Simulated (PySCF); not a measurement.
A molecule has these computed properties:

| Quantity | Value |
|---|---|
| dipole moment (PBE0/def2-TZVPD, PySCF; gas phase, geometry B3LYP-D3(BJ)/def2-SVP) | 5.61 D |
| mean static polarisability (PBE/def2-TZVPD, PySCF; gas phase, geometry B3LYP-D3(BJ)/def2-SVP) | 84.4 bohr³ |
| mean static polarisability (PBE0/def2-TZVPD, PySCF; gas phase, geometry B3LYP-D3(BJ)/def2-SVP) | 83.7 bohr³ |
| dipole moment (PBE/def2-TZVPD, PySCF; gas phase, geometry B3LYP-D3(BJ)/def2-SVP) | 5.41 D |
| mean static polarisability (B3LYP/def2-TZVPD, PySCF; gas phase, geometry B3LYP-D3(BJ)/def2-SVP) | 83.4 bohr³ |
| dipole moment (B3LYP/def2-TZVPD, PySCF; gas phase, geometry B3LYP-D3(BJ)/def2-SVP) | 5.53 D |

Q: Identify it.
A. CAuO+ (SMILES [O+]#[C-]->[Au+])
B. AuCl (SMILES [Cl][Au])
C. Au2 (SMILES [Au][Au])
D. C2H3AuN (SMILES C[N+]#[C-]->[Au], multiplicity 2)

A: D, C2H3AuN (SMILES C[N+]#[C-]->[Au], multiplicity 2). The others differ: CAuO+ (SMILES [O+]#[C-]->[Au+]) has mean static polarisability 29.4 bohr³ (PBE0/def2-TZVPD, PySCF; gas phase, geometry B3LYP-D3(BJ)/def2-TZVP) and mean static polarisability 31.2 bohr³ (PBE/def2-TZVPD, PySCF; gas phase, geometry B3LYP-D3(BJ)/def2-TZVP); Au2 (SMILES [Au][Au]) has dipole moment 0.00 D (B3LYP/def2-TZVPD, PySCF; gas phase, geometry PBE-D3(BJ)/def2-TZVPD) and mean static polarisability 72.9 bohr³ (B3LYP/def2-TZVPD, PySCF; gas phase, geometry PBE-D3(BJ)/def2-TZVPD); AuCl (SMILES [Cl][Au]) has mean static polarisability 45.7 bohr³ (B3LYP/def2-TZVPD, PySCF; gas phase, geometry PBE-D3(BJ)/def2-TZVPD) and mean static polarisability 47.1 bohr³ (PBE/def2-TZVPD, PySCF; gas phase, geometry B3LYP-D3(BJ)/def2-TZVPD).
